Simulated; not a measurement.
MnCl2:
```
CELL_PARAMETERS angstrom
      1.83891     1.06170     5.86580
     -1.83891     1.06170     5.86580
      0.00000    -2.12339     5.86580
ATOMIC_POSITIONS crystal
  Mn 0.00000 0.00000 0.00000
  Cl 0.74535 0.74535 0.74535
  Cl 0.25465 0.25465 0.25465
```
The run started spin-polarised and ended ferromagnetic.

Relaxed with r²SCAN+D4.

Question: Map the electron localisation function on the plane through (0.000, 0.000, 0.000) spanned by u = [1, -1, 0] and v = [1, 1, -1] in lattice vectors, from r²SCAN+D4 in a plane-wave PAW code.

Answer: x is the fraction of u, y of v (the angle between them is 90°; rows are the nearest grid lines); atoms in the plane: Mn at (0.00, 0.00), Cl at (0.50, 0.24), Cl at (0.50, 0.76).
```
y \ x   0.000  0.111  0.167  0.278  0.389  0.444  0.556  0.611  0.722  0.833  0.889   1.00
------  -----  -----  -----  -----  -----  -----  -----  -----  -----  -----  -----  -----
1.00    0.905  0.747  0.539  0.110  0.074  0.069  0.069  0.074  0.110  0.539  0.747  0.905
0.917   0.552  0.400  0.220  0.170  0.610  0.692  0.692  0.610  0.170  0.220  0.400  0.552
0.833   0.076  0.140  0.345  0.837  0.858  0.814  0.814  0.858  0.837  0.345  0.140  0.076
0.778   0.048  0.322  0.657  0.870  0.728  0.420  0.420  0.728  0.870  0.657  0.322  0.048
0.694   0.019  0.280  0.614  0.851  0.864  0.831  0.831  0.864  0.851  0.614  0.280  0.019
0.611   0.007  0.067  0.251  0.649  0.806  0.834  0.834  0.806  0.649  0.251  0.067  0.007
0.528   0.002  0.004  0.007  0.020  0.038  0.044  0.044  0.038  0.020  0.007  0.004  0.002
0.472   0.002  0.004  0.007  0.020  0.038  0.044  0.044  0.038  0.020  0.007  0.004  0.002
0.389   0.007  0.067  0.251  0.649  0.806  0.834  0.834  0.806  0.649  0.251  0.067  0.007
0.306   0.019  0.280  0.614  0.851  0.864  0.831  0.831  0.864  0.851  0.614  0.280  0.019
0.222   0.048  0.322  0.657  0.870  0.728  0.420  0.420  0.728  0.870  0.657  0.322  0.048
0.167   0.076  0.140  0.345  0.837  0.858  0.814  0.814  0.858  0.837  0.345  0.140  0.076
0.0833  0.552  0.400  0.220  0.170  0.610  0.692  0.692  0.610  0.170  0.220  0.400  0.552
0.000   0.905  0.747  0.539  0.110  0.074  0.069  0.069  0.074  0.110  0.539  0.747  0.905
```

The density is the valence pseudo-density with augmentation charge, so density and ELF within about 1 Å of a nucleus are not all-electron values.

Space group R-3m. The workflow started from a Materials Project entry (that database holds measured and hypothetical structures alike); the Crystallography Open Database files this formula in space group No. 166, but the cells were not matched. Whether it is the stable phase at ambient conditions was not checked. The r²SCAN+D4 relaxation kept the symmetry of its start; its stability against distortions is not shown here. Magnetic state: ferromagnetic, the only order run, not a proven ground state. The cell computed holds one magnetic atom, so no antiferromagnetic order was within reach. Other orbital occupations within this spin state were not tried. No Hubbard U is applied.

Potentials: the later of the program's two PAW sets.
